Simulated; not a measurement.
**Al$_{2}$GaN$_{3}$, first-principles data**

Al$_{2}$GaN$_{3}$:
```xyz
12
Lattice="5.7432 1.5679 0.0000 -5.7432 1.5679 0.0000 -1.8950 0.0000 7.1757" Properties=species:S:1:pos:R:3 pbc="T T T"
Al    -6.2597     1.5679     4.3827
Al    -4.8905     1.5679     1.6023
Al     2.1277     1.5679     3.9860
Al    -2.3016     1.5679     6.3646
Ga     0.7749     1.5679     6.7623
Ga    -1.7865     1.5679     1.9963
N      2.5034     1.5679     5.8481
N     -0.0686     1.5679     1.0587
N     -4.5753     1.5679     3.4798
N     -3.2231     1.5679     0.7053
N      3.8240     1.5679     3.1234
N     -0.6419     1.5679     5.4322
```

Space group Cm (No. 8); conventional cell a = 11.486 Å, b = 3.136 Å, c = 7.422 Å, α = γ = 90.00°, β = 104.79°.

Method: plane-wave PAW PBEsol. The cell and atoms are relaxed at this level. Other levels are named where they apply.

### Cell and energy

```yaml
volume_per_atom: 10.77 Å³
density: 4.26 g/cm³
Formation energy from the elements (no fitted shifts): -1.16 eV/atom
```

### Electronic structure

```yaml
band_gap: 3.26 eV (direct)
valence_band_maximum: at Γ
conduction_band_minimum: at Γ
electron_effective_mass: 0.26 mₑ (isotropic)
Electron effective mass with spin–orbit coupling: 0.26 mₑ (isotropic)
Hole effective mass with spin–orbit coupling: 0.59, 0.87, 3.1 mₑ (principal values)
HSE06 gap on the PBEsol cell: 4.66 eV
Gap with spin–orbit coupling: 3.25 eV
```

### Mechanics

```yaml
Bulk modulus (Birch–Murnaghan fit): 197 GPa
Pressure derivative B′: 4.0
Elastic constants (relaxed ions, GPa): C11 = 347, C22 = 368, C33 = 346, C12 = 110, C13 = 123, C23 = 125, C44 = 112, C55 = 124, C66 = 106, C15 = -17.7, C25 = 14.6, C35 = 13.4, C46 = 7.0
mechanical_stability: stable (all eigenvalues of C positive)
hill_bulk_and_shear_moduli: 197 and 114 GPa
Young's modulus: 287 GPa
Poisson's ratio: 0.26
debye_temperature_from_the_elastic_constants: 776 K
Piezoelectric stress constants (proper, relaxed ions, C/m²): e11 = 0.61, e12 = -0.49, e15 = -0.75, e24 = 0.17, e26 = -0.30, e31 = -0.66, e32 = 0.29, e33 = 0.31, e35 = 0.18
```

### Dielectric response

```yaml
Electronic dielectric constant ε∞ (DFPT): 5.05 (xx), 4.90 (yy), 4.94 (zz)
Static dielectric constant ε0 (ions relaxed, cell fixed): 9.81 (xx), 8.80 (yy), 9.10 (zz)
Born charges (a third of the trace): Al +2.59 to +2.63, Ga +2.58, N -2.65 to -2.55 e
```

### Phonons

```yaml
Highest zone-centre frequency (without LO–TO term): 768 cm⁻¹
zone_centre_stability: no imaginary mode at Γ
```

The first step of the workflow began from a Materials Project structure, measured or hypothetical; the Crystallography Open Database copy checked does not list it. With Al and Ga taken as one species the cell has the higher symmetry P6_3mc, so it may be an ordered model of a mixed-site phase. Its standing as an ambient phase is unchecked. Symmetry was held in the PBEsol relaxation. Signs of piezoelectric constants follow the polarity of the cell as given. The references are the lowest solids computed at this level, not always the standard phases (solids in place of the gases). Spin–orbit coupling is left out wherever it is not named.

Potentials: the later of the program's two PAW sets.
